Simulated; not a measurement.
Crystals of one structure type (rock salt) and one family of elements, relaxed and computed with r²SCAN in a plane-wave PAW code.

```
crystal  V (Å³/atom)  B₀ by P(V) fit (GPa)
-------  -----------  --------------------
YbO            13.57                   131
CeO            15.32                   156
YbS            21.46                     ?
YbSe           24.69                  55.6
```

Question: Fit a straight line to ln B₀ against ln V and predict the withheld value.

Answer: Least squares on the 3 shown rows: ln B₀ = -1.64 × ln V + (9.318), with a scatter of 16 %. For YbS this gives 72.9. The run itself gave 67.1, within the scatter.

The 4f shell is in the valence, and the state reached may lie above the lowest one. Standing as an ambient phase not checked: YbO, rock salt; CeO, rock salt; YbS, rock salt; YbSe, rock salt. Began spin-polarised and lost the moments: YbO, rock salt; YbS, rock salt; YbSe, rock salt. All cells were relaxed under the symmetry of their starts (and spin orders); stability against distortions was not tested throughout. Rows with no word on spin ran without spin polarisation. No Hubbard U is applied. Spin–orbit coupling is left out wherever it is not named.

Potentials: the later of the program's two PAW sets.
